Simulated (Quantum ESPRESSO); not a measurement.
## Ti4O6NF (one run as intended and one with a planted mistake)

Simulated, not a measurement. The program is pw.x of Quantum ESPRESSO 7.5 (plane-wave density functional theory). The cell is made up: 12 atoms on a fluorite lattice, with randomly drawn elements, strain and displacements, not relaxed. PseudoDojo standard norm-conserving files (v0.5 for PBE, v0.4.1 for LDA and PBEsol) set the functional; there is no spin polarisation, spin-orbit coupling or dispersion term, and the masses in the input are unused placeholders.

Intended input:

```
&control calculation='scf', pseudo_dir='./dojo.nc.sr.pbe.v0_5.standard.upf', outdir='./o', disk_io='low', tprnfor=.true., tstress=.true. /
&system ibrav=0, nat=12, ntyp=4, nbnd=54, ecutwfc=84.00895049, nosym=.true., tot_charge=0,
 occupations='smearing', smearing='fd', degauss=0.0018374661
/
&electrons conv_thr=7.350e-09, electron_maxstep=60, /
ATOMIC_SPECIES
F 1.0 F.upf
N 1.0 N.upf
O 1.0 O.upf
Ti 1.0 Ti.upf
CELL_PARAMETERS angstrom
4.8865 -0.0125 -0.036
-0.0125 4.8799 0.0067
-0.036 0.0067 4.7732
ATOMIC_POSITIONS angstrom
Ti 0.0212 0.0122 -0.0033
Ti -0.0068 2.4729 2.3617
Ti 2.4551 0.0315 2.3506
Ti 2.4396 2.4494 -0.0397
O 1.2442 1.3108 1.2732
O 1.1833 1.2367 3.5228
O 1.2778 3.6769 1.2233
O 1.2201 3.739 3.5309
O 3.6299 1.2949 1.2017
O 3.6111 1.206 3.551
N 3.6664 3.7022 1.1542
F 3.6161 3.707 3.558
K_POINTS automatic
5 5 5 1 1 1
```

The log is shortened where brackets say so; the opening notice, blank lines, dates and the lines on written files are dropped, and the path of the files is cut. It prints rydbergs, bohrs and kilobars, and counts compression as positive stress. Where no state is partly filled, the Fermi energy that it prints is only some level between the filled and the empty states on the mesh, and need not lie in the true gap.

Log of the intended run:

```
     Program PWSCF v.7.5
     Parallel version (MPI & OpenMP), running on       4 processor cores
     Number of MPI processes:                 4
     Threads/MPI process:                     1
     [start-up lines left out]
     bravais-lattice index     =            0
     lattice parameter (alat)  =       9.2344  a.u.
     unit-cell volume          =     768.0461 (a.u.)^3
     number of atoms/cell      =           12
     number of atomic types    =            4
     number of electrons       =        96.00
     number of Kohn-Sham states=           54
     kinetic-energy cutoff     =      84.0090  Ry
     charge density cutoff     =     336.0358  Ry
     scf convergence threshold =      7.3E-09
     mixing beta               =       0.7000
     number of iterations used =            8  plain     mixing
     Exchange-correlation= PBE
                           (   1   4   3   4   0   0   0)
     [axes and pseudopotential details left out]
   Cartesian axes
     site n.     atom                  positions (alat units)
         1        Ti     tau(   1) = (   0.0043384   0.0024966  -0.0006753  )
         2        Ti     tau(   2) = (  -0.0013915   0.5060523   0.4832965  )
         3        Ti     tau(   3) = (   0.5024098   0.0064461   0.4810250  )
         4        Ti     tau(   4) = (   0.4992379   0.5012433  -0.0081242  )
         5        O      tau(   5) = (   0.2546121   0.2682411   0.2605467  )
         6        O      tau(   6) = (   0.2421496   0.2530773   0.7209031  )
         7        O      tau(   7) = (   0.2614880   0.7524380   0.2503352  )
         8        O      tau(   8) = (   0.2496803   0.7651461   0.7225607  )
         9        O      tau(   9) = (   0.7428199   0.2649873   0.2459150  )
        10        O      tau(  10) = (   0.7389727   0.2467949   0.7266739  )
        11        N      tau(  11) = (   0.7502893   0.7576154   0.2361946  )
        12        F      tau(  12) = (   0.7399959   0.7585976   0.7281064  )
     number of k points=    63  Fermi-Dirac smearing, width (Ry)=  0.0018
                       cart. coord. in units 2pi/alat
        k(    1) = (   0.1010183   0.1002556   0.1029979), wk =   0.0320000
        k(    2) = (   0.1025262   0.0999784   0.3077633), wk =   0.0320000
     [further k points left out]
     Dense  grid:    79875 G-vectors     FFT dimensions: (  54,  54,  54)
     Estimated max dynamical RAM per process >     256.77 MB
     Estimated total dynamical RAM >     968.56 MB
     Initial potential from superposition of free atoms
     starting charge      95.9936, renormalised to      96.0000
     Starting wfcs are   72 randomized atomic wfcs
     total cpu time spent up to now is        3.2 secs
     per-process dynamical memory:   206.3 Mb
     Self-consistent Calculation
     iteration #  1     ecut=    84.01 Ry     beta= 0.70
     Davidson diagonalization with overlap
     ethr =  1.00E-02,  avg # of iterations =  2.0
     total cpu time spent up to now is        8.1 secs
     total energy              =    -740.84930826 Ry
     estimated scf accuracy    <       6.33885352 Ry
     iteration #  2     ecut=    84.01 Ry     beta= 0.70
     Davidson diagonalization with overlap
     ethr =  6.60E-03,  avg # of iterations =  8.4
     total cpu time spent up to now is       18.6 secs
     total energy              =    -732.53988091 Ry
     estimated scf accuracy    <      91.20649523 Ry
     [iterations 3 to 20 left out]
     iteration # 21     ecut=    84.01 Ry     beta= 0.70
     Davidson diagonalization with overlap
     ethr =  1.33E-10,  avg # of iterations =  4.5
     total cpu time spent up to now is      147.2 secs
     total energy              =    -744.39477535 Ry
     estimated scf accuracy    <       0.00000004 Ry
     iteration # 22     ecut=    84.01 Ry     beta= 0.70
     Davidson diagonalization with overlap
     ethr =  4.54E-11,  avg # of iterations =  5.3
     total cpu time spent up to now is      154.0 secs
     End of self-consistent calculation
     [lines on levels left out]
     the Fermi energy is    12.6038 ev
!    total energy              =    -744.39477536 Ry
     estimated scf accuracy    <          4.7E-09 Ry
     smearing contrib. (-TS)   =      -0.00000000 Ry
     internal energy E=F+TS    =    -744.39477536 Ry
     The total energy is F=E-TS. E is the sum of the following terms:
     one-electron contribution =    -187.58284603 Ry
     hartree contribution      =     148.23666068 Ry
     xc contribution           =    -137.17419370 Ry
     ewald contribution        =    -567.87439631 Ry
     convergence has been achieved in  22 iterations
     Forces acting on atoms (cartesian axes, Ry/au):
     atom    1 type  4   force =     0.02318763    0.02080189    0.08473636
     atom    2 type  4   force =     0.02876722   -0.02301706   -0.08175946
     atom    3 type  4   force =    -0.02880709    0.03292152   -0.08054456
     atom    4 type  4   force =    -0.02809707   -0.02879454    0.08917207
     atom    5 type  3   force =    -0.01909718   -0.02516742   -0.06629106
     atom    6 type  3   force =    -0.00695176    0.02567558    0.05875079
     atom    7 type  3   force =    -0.02721870    0.01125940   -0.03856472
     atom    8 type  3   force =    -0.02262423   -0.01669095    0.04490312
     atom    9 type  3   force =     0.02081586   -0.00849992   -0.02206022
     atom   10 type  3   force =     0.01433335    0.01682552    0.02549994
     atom   11 type  2   force =     0.02783944    0.01953981   -0.00866541
     atom   12 type  1   force =     0.01785253   -0.02485382   -0.00517686
     Total force =     0.230659     Total SCF correction =     0.000257
     Computing stress (Cartesian axis) and pressure
          total   stress  (Ry/bohr**3)                   (kbar)     P=       18.64
  -0.00016220   0.00002519   0.00003811          -23.86        3.71        5.61
   0.00002519  -0.00010479  -0.00001431            3.71      -15.42       -2.10
   0.00003811  -0.00001431   0.00064705            5.61       -2.10       95.18
     init_run     :      3.02s CPU      3.13s WALL (       1 calls)
     electrons    :    150.44s CPU    150.77s WALL (       1 calls)
     forces       :      1.12s CPU      1.13s WALL (       1 calls)
     stress       :      3.68s CPU      3.68s WALL (       1 calls)
     [timing details left out]
     PWSCF        :   2m38.36s CPU   2m38.83s WALL
     JOB DONE.
```

A second run has one planted mistake: the self-consistency threshold is too loose. The input lines that differ, file-writing options aside:

```
- &electrons conv_thr=7.350e-09, electron_maxstep=60, /
+ &electrons conv_thr=3.675e-02, electron_maxstep=60, /
```

Its log:

```
     Program PWSCF v.7.5
     Parallel version (MPI & OpenMP), running on       4 processor cores
     Number of MPI processes:                 4
     Threads/MPI process:                     1
     [start-up lines left out]
     bravais-lattice index     =            0
     lattice parameter (alat)  =       9.2344  a.u.
     unit-cell volume          =     768.0461 (a.u.)^3
     number of atoms/cell      =           12
     number of atomic types    =            4
     number of electrons       =        96.00
     number of Kohn-Sham states=           54
     kinetic-energy cutoff     =      84.0090  Ry
     charge density cutoff     =     336.0358  Ry
     scf convergence threshold =      3.7E-02
     mixing beta               =       0.7000
     number of iterations used =            8  plain     mixing
     Exchange-correlation= PBE
                           (   1   4   3   4   0   0   0)
     [axes and pseudopotential details left out]
   Cartesian axes
     site n.     atom                  positions (alat units)
         1        Ti     tau(   1) = (   0.0043384   0.0024966  -0.0006753  )
         2        Ti     tau(   2) = (  -0.0013915   0.5060523   0.4832965  )
         3        Ti     tau(   3) = (   0.5024098   0.0064461   0.4810250  )
         4        Ti     tau(   4) = (   0.4992379   0.5012433  -0.0081242  )
         5        O      tau(   5) = (   0.2546121   0.2682411   0.2605467  )
         6        O      tau(   6) = (   0.2421496   0.2530773   0.7209031  )
         7        O      tau(   7) = (   0.2614880   0.7524380   0.2503352  )
         8        O      tau(   8) = (   0.2496803   0.7651461   0.7225607  )
         9        O      tau(   9) = (   0.7428199   0.2649873   0.2459150  )
        10        O      tau(  10) = (   0.7389727   0.2467949   0.7266739  )
        11        N      tau(  11) = (   0.7502893   0.7576154   0.2361946  )
        12        F      tau(  12) = (   0.7399959   0.7585976   0.7281064  )
     number of k points=    63  Fermi-Dirac smearing, width (Ry)=  0.0018
                       cart. coord. in units 2pi/alat
        k(    1) = (   0.1010183   0.1002556   0.1029979), wk =   0.0320000
        k(    2) = (   0.1025262   0.0999784   0.3077633), wk =   0.0320000
     [further k points left out]
     Dense  grid:    79875 G-vectors     FFT dimensions: (  54,  54,  54)
     Estimated max dynamical RAM per process >     256.77 MB
     Estimated total dynamical RAM >     968.56 MB
     Initial potential from superposition of free atoms
     starting charge      95.9936, renormalised to      96.0000
     Starting wfcs are   72 randomized atomic wfcs
     total cpu time spent up to now is        3.2 secs
     per-process dynamical memory:   206.3 Mb
     Self-consistent Calculation
     iteration #  1     ecut=    84.01 Ry     beta= 0.70
     Davidson diagonalization with overlap
     ethr =  1.00E-02,  avg # of iterations =  2.0
     total cpu time spent up to now is        8.1 secs
     total energy              =    -740.84930826 Ry
     estimated scf accuracy    <       6.33885352 Ry
     iteration #  2     ecut=    84.01 Ry     beta= 0.70
     Davidson diagonalization with overlap
     ethr =  6.60E-03,  avg # of iterations =  8.4
     total cpu time spent up to now is       18.6 secs
     total energy              =    -732.53988091 Ry
     estimated scf accuracy    <      91.20649523 Ry
     [iterations 3 to 6 left out]
     iteration #  7     ecut=    84.01 Ry     beta= 0.70
     Davidson diagonalization with overlap
     ethr =  2.21E-04,  avg # of iterations =  4.3
     total cpu time spent up to now is       48.7 secs
     total energy              =    -744.37162744 Ry
     estimated scf accuracy    <       0.05849352 Ry
     iteration #  8     ecut=    84.01 Ry     beta= 0.70
     Davidson diagonalization with overlap
     ethr =  6.09E-05,  avg # of iterations =  6.2
     total cpu time spent up to now is       56.4 secs
     End of self-consistent calculation
     [lines on levels left out]
     the Fermi energy is    12.5970 ev
!    total energy              =    -744.38868229 Ry
     estimated scf accuracy    <       0.00871126 Ry
     smearing contrib. (-TS)   =      -0.00000000 Ry
     internal energy E=F+TS    =    -744.38868229 Ry
     The total energy is F=E-TS. E is the sum of the following terms:
     one-electron contribution =    -187.70573615 Ry
     hartree contribution      =     148.28904919 Ry
     xc contribution           =    -137.09759902 Ry
     ewald contribution        =    -567.87439631 Ry
     convergence has been achieved in   8 iterations
     Forces acting on atoms (cartesian axes, Ry/au):
     atom    1 type  4   force =     0.02764975    0.02454709    0.07961235
     atom    2 type  4   force =     0.03186395   -0.02666719   -0.07863719
     atom    3 type  4   force =    -0.03246890    0.03626528   -0.07663022
     atom    4 type  4   force =    -0.03120282   -0.03255888    0.08562548
     atom    5 type  3   force =    -0.01852424   -0.02425614   -0.06556609
     atom    6 type  3   force =    -0.00672187    0.02870854    0.05984414
     atom    7 type  3   force =    -0.02666583    0.00864894   -0.03988597
     atom    8 type  3   force =    -0.02298165   -0.01911799    0.04615321
     atom    9 type  3   force =     0.02051899   -0.00627378   -0.02305567
     atom   10 type  3   force =     0.01414126    0.01873086    0.02673989
     atom   11 type  2   force =     0.02715966    0.01649008   -0.00820395
     atom   12 type  1   force =     0.01723169   -0.02451680   -0.00599599
     Total force =     0.229287     Total SCF correction =     0.097011
     SCF correction compared to forces is large: reduce conv_thr to get better values
     Computing stress (Cartesian axis) and pressure
          total   stress  (Ry/bohr**3)                   (kbar)     P=        2.94
  -0.00027339   0.00003316   0.00002059          -40.22        4.88        3.03
   0.00003316  -0.00022085  -0.00002391            4.88      -32.49       -3.52
   0.00002059  -0.00002391   0.00055424            3.03       -3.52       81.53
     init_run     :      3.01s CPU      3.14s WALL (       1 calls)
     electrons    :     52.97s CPU     53.15s WALL (       1 calls)
     forces       :      1.11s CPU      1.12s WALL (       1 calls)
     stress       :      3.68s CPU      3.69s WALL (       1 calls)
     [timing details left out]
     PWSCF        :   1m 0.88s CPU   1m 1.23s WALL
     JOB DONE.
```

|  | intended run | run with the mistake |
| --- | --- | --- |
| free energy (eV) | -10128.007 | -10127.924 |
| smearing term -TS (eV) | 0.0000 | 0.0000 |
| pressure (GPa) | 1.86 | 0.29 |
| largest force component (eV/Å) | 2.293 | 2.202 |
| largest change of a force component (eV/Å) |  | 0.132 |
| iterations | 22 | 8 |

For scale, a rerun of the intended cell at a cutoff of 1437 eV and k mesh 7 x 7 x 7 moved values by no more than 0.002 eV in energy, 0.05 GPa in stress and 0.006 eV/Å in force.